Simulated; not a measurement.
ZrS2:
```xyz
3
Lattice="3.6913 0.0000 0.0000 -1.8457 3.1968 0.0000 0.0000 0.0000 6.0995" Properties=species:S:1:pos:R:3 pbc="T T T"
Zr     0.0000     0.0000     0.0000
S      1.8457     1.0656     4.6631
S      0.0000     2.1312     1.4364
```

Relaxed with r²SCAN. Special points in fractions of this cell's reciprocal vectors: Γ (0.000, 0.000, 0.000); M (0.500, 0.000, 0.000); K (0.333, 0.333, 0.000); A (0.000, 0.000, 0.500); L (0.500, 0.000, 0.500); H (0.333, 0.333, 0.500).

Q: List the band energies nearest the valence-band maximum at these points for r²SCAN (plane waves, PAW).

A: In eV from the valence-band maximum; about four levels below and three above (degenerate sets whole), none deeper than 8.9 eV; points with the same levels are listed once.

| k | below | above |
|---|---|---|
| Γ | -2.86 -2.86 -0.09 -0.09 -0.07 | 1.93 1.93 2.83 |
| M | -2.53 -2.34 -1.64 -1.19 | 1.54 3.64 3.93 |
| K | -3.32 -3.32 -1.98 -1.98 -1.46 | 2.58 3.57 3.57 |
| A | -2.84 -2.84 -1.55 -0.17 -0.17 | 1.91 1.91 3.19 |
| L | -2.63 -2.23 -1.01 -0.82 | 1.37 3.63 3.92 |
| H | -3.08 -1.85 -1.78 -1.78 | 2.67 3.34 3.34 |

Space group P-3m1 (CdI2 type). The cell was relaxed with r²SCAN under the symmetry of its start. No spin polarisation was allowed. A crystal of weakly bound layers computed without a dispersion correction: the cell and the soft elastic constants depend strongly on that. Spin–orbit coupling is left out wherever it is not named.

Potentials: the later of the program's two PAW sets.
